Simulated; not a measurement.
The relaxed structure here is a generated cell of Ga: the first start was made by placing the elements on the sites of a structure type, and the end was not matched to a known phase here, so it may be hypothetical. Known forms of Ga include space group No. 64.

The end point of a relaxation of Ga. Space group Pm-3n (No. 223). Calculation: PBE (plane waves to 420 eV, PAW, scalar-relativistic).

```cif
data_Ga8
_chemical_formula_sum 'Ga8'
_space_group_name_H-M_alt 'Pm-3n'
_space_group_IT_number 223
_space_group_name_Hall '-P 4n 2 3'
_cell_length_a 5.37590
_cell_length_b 5.37590
_cell_length_c 5.37590
_cell_angle_alpha 90.000
_cell_angle_beta 90.000
_cell_angle_gamma 90.000
loop_
_atom_site_label
_atom_site_type_symbol
_atom_site_symmetry_multiplicity
_atom_site_Wyckoff_symbol
_atom_site_fract_x
_atom_site_fract_y
_atom_site_fract_z
_atom_site_occupancy
Ga1 Ga 6 c 0.00000 0.50000 0.25000 1
Ga2 Ga 2 a 0.00000 0.00000 0.00000 1
```

| Item | Result |
|---|---|
| Volume per atom | 19.42 Å³ |
| Density | 5.96 g/cm³ |
| Band gap | zero (metallic) |
| Density of states at the Fermi level | about 0.50 states/eV/atom (0.05 eV Fermi–Dirac broadening, 9×9×9 k-mesh) |
| Shortest distances | Ga–Ga 2.69 Å |
| k-mesh | 9×9×9 |

Band energies at high-symmetry points (eV from the Fermi level; labels of this space group; no spin-orbit coupling), from −5 eV up to 2.2 eV:

```json
[
 {"point": "Γ", "energies": "-4.91 -4.91 -4.91 -1.55 -1.22 -1.22 -0.36 -0.36 -0.36 0.05 0.05 0.05 1.24 1.24 1.24"},
 {"point": "X", "energies": "-4.97 -4.97 -4.54 -4.54 -3.78 -3.78 -3.26 -3.26 -0.10 -0.10 0.61 0.61 1.36 1.36 1.95 1.95"},
 {"point": "M", "energies": "-4.01 -3.45 -3.45 -2.98 -2.77 -2.16 -2.16 -1.47 2.00 2.02"},
 {"point": "R", "energies": "–"}
]
```

No spin polarisation in the result.

The run could not lose the symmetry of its start, so the end can be a saddle point.

All atoms sit on sites fixed by symmetry, so only the cell could relax.
